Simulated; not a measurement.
P started on a C site in 4H-SiC, 96 atoms, charge +1

Method: DFT, PBEsol, PAW, plane waves.

Command:

```sh
dft run in.yaml --threads 4 --pin off --max-ram 42750MiB --runs-dir r --events-out ev --progress --plain --backend cuda --devices 0, --max-vram 37GiB
```

The input less its lattice and atoms:

```yaml
crystal:
  symmetry: { detect: false }
kpoints:
  mp_grid: { grid: [1, 1, 1], shift: [0.25, 0.25, 0.25] }
hamiltonian:
  xc: pbesol
total_charge: 1
scf:
  occupations: { method: fermi_dirac, width: 0.01 }
relax:
  f_tol: 0.03
  max_steps: 80
  escape_saddle: false
  adjacent_minimum: "off"
output:
  forces: true
  eigenvalues: true
  populations: true
  charged_corrections: { epsilon: 9.7 }
```

Start:

```xyz
96
Lattice="9.2342 0.0000 0.0000 0.0000 10.6627 0.0000 0.0000 0.0000 10.0759" Properties=species:S:1:pos:R:3 pbc="T T T"
Si    0.0099   10.6454    5.0488
Si    3.0872    0.0192    5.0723
Si    1.5476    2.6852    5.0260
Si    0.0057    5.3098    5.0331
Si    6.1432   10.6450    5.0354
Si    4.6218    2.6689    5.0605
Si    3.0858    5.3104    5.0315
Si    1.5507    8.0149    5.0299
Si    7.7097    2.6440    5.0207
Si    6.1564    5.3459    5.0299
Si    4.6506    7.9989    5.0459
Si    7.6797    7.9985    5.0452
Si    0.0174    1.7752    2.5162
Si    3.0850    1.8119    2.4964
Si    1.5306    4.4068    2.5427
Si    9.2172    7.0977    2.5009
Si    6.1674    1.7649    2.5000
Si    4.6446    4.4345    2.5160
Si    3.0684    7.1071    2.4874
Si    1.5413    9.7618    2.5257
Si    7.7154    4.4522    2.5145
Si    6.1398    7.1139    2.4972
Si    4.6194    9.7500    2.5052
Si    7.6948    9.7586    2.5060
Si    1.5413    0.9082    7.5466
Si    9.2117    3.5445    7.5539
Si    4.5939    0.8677    7.5667
Si    3.0735    3.5280    7.5857
Si    1.5406    6.2539    7.5762
Si    0.0300    8.8483    7.5713
Si    7.6978    0.8835    7.5756
Si    6.1672    3.5530    7.5484
Si    4.5739    6.2083    7.5424
Si    3.0961    8.8796    7.5177
Si    7.6810    6.2375    7.5260
Si    6.1564    8.9127    7.5807
Si    9.2323    0.0178    0.0087
Si    3.1120    0.0023   10.0314
Si    1.5583    2.6617    0.0099
Si    9.2177    5.3362    0.0154
Si    6.1228   10.6461    0.0049
Si    4.6009    2.6761   10.0448
Si    3.0867    5.3335    0.0177
Si    1.5156    7.9819   10.0706
Si    7.7373    2.6636   10.0570
Si    6.1542    5.3041    0.0158
Si    4.6479    8.0212   10.0571
Si    7.6874    7.9740   10.0702
C     0.0073   10.6524    1.8916
C     3.0819    0.0115    1.8736
C     1.5583    2.6392    1.9086
C     0.0008    5.2829    1.8973
C     6.1553   10.6331    1.8819
C     4.6207    2.6502    1.8465
C     3.0637    5.3650    1.8717
C     1.5679    8.0314    1.8880
C     7.6844    2.6748    1.8977
C     6.1530    5.3440    1.9096
C     4.6318    8.0358    1.8939
C     7.6928    7.9947    1.9038
C     9.1949   10.6476    6.9122
C     3.1169   10.6548    6.9023
C     1.5182    2.6733    6.8961
C     9.1887    5.3227    6.9637
C     6.1537   10.6505    6.9161
C     4.6285    2.6566    6.9642
C     1.5479    7.9715    6.9518
C     7.7064    2.6622    6.9527
C     6.1869    5.3206    6.9319
C     4.6167    7.9698    6.9301
C     7.6910    7.9780    6.9185
C     9.2271    1.8113    4.4087
C     3.0661    1.7635    4.4188
C     1.5417    4.3973    4.3862
C     9.2161    7.0992    4.4285
C     6.1986    1.7663    4.4222
C     4.5808    4.4524    4.3870
C     3.0923    7.1052    4.3835
C     1.5560    9.7578    4.4219
C     7.7423    4.4118    4.3787
C     6.1634    7.0799    4.4293
C     4.6123    9.7801    4.4197
C     7.6787    9.7450    4.4401
C     1.5488    0.8676    9.4102
C     9.2164    3.5726    9.4821
C     4.6570    0.8858    9.4800
C     3.0775    3.5502    9.4492
C     1.5360    6.2292    9.4771
C     0.0208    8.9021    9.4238
C     7.6722    0.9042    9.4561
C     6.1501    3.5464    9.4259
C     4.6184    6.2618    9.4278
C     3.0985    8.8573    9.4227
C     7.7111    6.2316    9.4428
C     6.1224    8.8944    9.4405
P     3.1062    5.3297    6.9346
```

Steps:

| step | energy less the first (eV) | largest force component (eV/Å) |
| --- | --- | --- |
| start | 0.000 | 12.014 |
| 1 | -5.347 | 2.851 |
| 2 | -6.189 | 0.537 |
| 3 | -6.226 | 0.066 |
| 4 | -6.227 | 0.008 |

End:

```
Si C P
1.0
     9.23420    0.00000    0.00000
     0.00000   10.66274    0.00000
     0.00000    0.00000   10.07595
Si C P
48 47 1
Cartesian
  9.2318 10.6595 5.0340
  3.0821 10.6561 5.0384
  1.5417 2.6486 5.0272
  0.0002 5.3312 5.0253
  6.1663 10.6592 5.0338
  4.6229 2.6486 5.0270
  3.0823 5.3277 4.7430
  1.5339 8.0019 5.0267
  7.6990 2.6629 5.0410
  6.1644 5.3315 5.0256
  4.6298 8.0017 5.0267
  7.6990 7.9951 5.0342
  9.2292 1.7689 2.5234
  3.0804 1.7693 2.5183
  1.5190 4.4237 2.4778
  9.2338 7.1076 2.5171
  6.1657 1.7687 2.5234
  4.6419 4.4240 2.4778
  3.0801 7.1345 2.4782
  1.5385 9.7804 2.5230
  7.6971 4.4343 2.5262
  6.1609 7.1078 2.5170
  4.6218 9.7802 2.5228
  7.6974 9.7688 2.5185
  1.5203 0.8483 7.5565
  9.2336 3.5459 7.5687
  4.6398 0.8484 7.5570
  3.0801 3.3069 7.6396
  1.3424 6.3400 7.6404
  9.2112 8.9130 7.5566
  7.6968 0.9008 7.5607
  6.1614 3.5465 7.5685
  4.8150 6.3391 7.6395
  3.0800 8.8889 7.5677
  7.6971 6.2143 7.5532
  6.1823 8.9124 7.5566
  9.2301 10.6611 0.0046
  3.0799 10.6574 0.0021
  1.5273 2.6406 0.0147
  9.2184 5.3244 0.0160
  6.1639 10.6609 0.0047
  4.6328 2.6409 0.0149
  3.0801 5.3273 10.0611
  1.5309 8.0166 0.0152
  7.6971 2.6619 0.0049
  6.1753 5.3244 0.0154
  4.6285 8.0164 0.0149
  7.6971 7.9957 0.0005
  9.2335 10.6595 1.8901
  3.0806 10.6593 1.8888
  1.5359 2.6468 1.8876
  9.2246 5.3299 1.8884
  6.1619 10.6593 1.8900
  4.6258 2.6468 1.8878
  3.0807 5.3283 1.8818
  1.5320 8.0075 1.8878
  7.6977 2.6631 1.8907
  6.1709 5.3303 1.8880
  4.6291 8.0072 1.8877
  7.6978 7.9927 1.8866
  9.2141 0.0016 6.9202
  3.0797 10.6548 6.9276
  1.5130 2.6156 6.9229
  9.2070 5.3210 6.9195
  6.1786 0.0005 6.9202
  4.6470 2.6165 6.9229
  1.5168 8.0420 6.9228
  7.6964 2.6722 6.9291
  6.1857 5.3223 6.9198
  4.6413 8.0413 6.9229
  7.6965 7.9894 6.9243
  9.2329 1.7720 4.4150
  3.0818 1.7699 4.4127
  1.5142 4.4185 4.3642
  0.0029 7.1046 4.4115
  6.1647 1.7716 4.4150
  4.6500 4.4189 4.3648
  3.0815 7.1409 4.3663
  1.5401 9.7760 4.4155
  7.6986 4.4380 4.4170
  6.1600 7.1048 4.4114
  4.6228 9.7757 4.4153
  7.6986 9.7669 4.4103
  1.5375 0.8747 9.4485
  0.0048 3.5520 9.4583
  4.6225 0.8747 9.4488
  3.0803 3.5188 9.4915
  1.5166 6.2328 9.4924
  9.2296 8.8881 9.4482
  7.6971 0.8904 9.4531
  6.1552 3.5521 9.4580
  4.6430 6.2329 9.4915
  3.0798 8.8784 9.4571
  7.6974 6.2181 9.4446
  6.1645 8.8881 9.4482
  3.0782 5.3242 6.8966
```

The calculation finished and met its thresholds.

Time: 6.2 s of wall time on one NVIDIA H100 with 4 processor threads, on a host shared with other runs; peak host memory 1.5 GiB.

How much energy did the relaxation gain, and which atom moved most?

6.23 eV in 4 steps, from a start with small random displacements; atom 33 (Si) moved 0.29 Å, the median atom 0.04 Å (drift of the whole cell removed).

The one k point has no symmetry partners, which can distort the end along one axis.
